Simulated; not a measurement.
Each is relaxed and computed with DFT-PBE with PAW potentials. Which is the only metal?
(A) HfGe2, P6/mmm (Hf on 1a, Ge on 2d)
(B) BaHfO3, cubic perovskite
(C) Ge3N4, P6_3/m (Ge on 6h, N on 2c, N on 6h)
(D) HfO2, fluorite

A, HfGe2, P6/mmm (Hf on 1a, Ge on 2d). HfGe2: metal; Ge3N4: gap 1.81 eV (direct); HfO2: gap 3.75 eV (direct); BaHfO3: gap 3.63 eV (indirect). Constructed cells (a structure type filled with these elements, in neither database checked): HfGe2, P6/mmm (Hf on 1a, Ge on 2d). Not the usual ambient phase: HfO2, fluorite. All cells were relaxed under the symmetry of their starts (and spin orders); stability against distortions was not tested throughout. Rows with no word on spin ran without spin polarisation. Spin–orbit coupling is left out wherever it is not named.

Potentials: the earlier of the program's two PAW sets.
